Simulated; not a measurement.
GaN (rock salt, Fm-3m) at seven volumes, DFT-PBE with PAW potentials, scaled uniformly. One row is withheld.

```json
[
 {"V (Å³/atom)": "8.844", "P (GPa)": "24.60"},
 {"V (Å³/atom)": "9.136", "P (GPa)": "14.99"},
 {"V (Å³/atom)": "9.427", "P (GPa)": "6.87"},
 {"V (Å³/atom)": "9.719", "P (GPa)": "0.02"},
 {"V (Å³/atom)": "10.010", "P (GPa)": "-5.77"},
 {"V (Å³/atom)": "10.302", "P (GPa)": "?"},
 {"V (Å³/atom)": "10.593", "P (GPa)": "-14.75"}
]
```

Problem. Fit the shown pressures and predict the withheld one.

Solution. P = (3/2)B₀(x^(7/2) − x^(5/2))[1 + (3/4)(B′ − 4)(x − 1)] with x = (V₀/V)^(2/3). Least squares on the six rows gives V₀ = 9.720 Å³/atom, B₀ = 209 GPa, B′ = 4.63. At V = 10.302, x = 0.9620 and P = -10.63 GPa. The run itself gave -10.65 GPa.

This is a known high-pressure phase of the composition, computed here at zero pressure and temperature. The cell was relaxed with PBE under the symmetry of its start; phonons on a q-mesh show no instability.

Potentials: the later of the program's two PAW sets.
